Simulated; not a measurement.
AlCo:
```xyz
4
Lattice="1.3327 -4.6021 0.0000 1.3327 4.6021 0.0000 0.0000 0.0000 3.9215" Properties=species:S:1:pos:R:3 pbc="T T T"
Al     1.3327    -1.4796     0.9804
Co     1.3327    -3.9503     0.9804
Al     1.3327     1.4796     2.9411
Co     1.3327     3.9503     2.9411
```
The run is spin-polarised; directions of the spins, atom by atom: 0 ↑ 0 ↑.

Relaxed with PBEsol. Special points in fractions of this cell's reciprocal vectors: Γ (0.000, 0.000, 0.000); Y (-0.500, 0.500, 0.000); C0 (-0.271, 0.729, 0.000); Σ0 (0.271, 0.271, 0.000); Z (0.000, 0.000, 0.500); A0 (0.271, 0.271, 0.500); E0 (-0.271, 0.729, 0.500); T (-0.500, 0.500, 0.500); S (0.000, 0.500, 0.000); R (0.000, 0.500, 0.500).

Q: List the band energies nearest the Fermi level at these points for PBEsol (plane waves, PAW).

A: In eV from the Fermi level; about four levels below and three above (degenerate sets whole), none deeper than 8.9 eV; points with the same levels are listed once.

```tsv
k	below	above
Γ ↑	-0.84 -0.71 -0.68 -0.37	0.10 2.75 6.35
Y ↑	-1.10 -0.90 -0.62 -0.35	0.62 2.03 2.64
C0 ↑	-1.70 -1.52 -1.04 -0.84	0.40 0.69 3.91
Z ↑	-0.74 -0.74 -0.34 -0.34	3.00 3.00 10.71 10.71
A0 ↑	-1.16 -1.16 -0.01 -0.01	0.55 0.55 1.30 1.30
T ↑	-0.39 -0.39 -0.30 -0.30	7.30 7.30 9.37 9.37
S ↑	-1.49 -1.14 -1.11 -0.65	0.46 0.86 1.87
R ↑	-2.14 -2.14 -0.81 -0.81	0.10 0.10 0.63 0.63
Γ ↓	-0.85 -0.48 -0.44 -0.31	0.15 0.43 2.90
Y ↓	-0.87 -0.82 -0.50 -0.21	0.17 0.68 2.11
C0 ↓	-1.36 -1.25 -0.66 -0.52	0.74 0.99 4.02
Z ↓	-0.89 -0.89 -0.41 -0.41	0.12 0.12 3.20 3.20
A0 ↓	-1.77 -1.77 -0.89 -0.89	0.29 0.29 0.82 0.82
T ↓	-1.96 -1.96 -0.84 -0.84	0.04 0.04 0.07 0.07
S ↓	-1.06 -0.83 -0.79 -0.41	0.76 1.18 2.10
R ↓	-1.85 -1.85 -0.49 -0.49	0.33 0.33 0.81 0.81
```

Space group Cmcm. The start of the workflow was typed in or built on a structure type; neither database checked (COD, Materials Project) lists it. Whether it is the stable phase at ambient conditions was not checked. The cell was relaxed with PBEsol under the symmetry of its start; whether a distortion lowers the energy is not shown. The final state is ferromagnetic, the only order run, not a proven ground state.

Potentials: the earlier of the program's two PAW sets. The files were generated under PBE; for other functionals the program regenerates the frozen cores, and for LDA and PBEsol the local potential too.
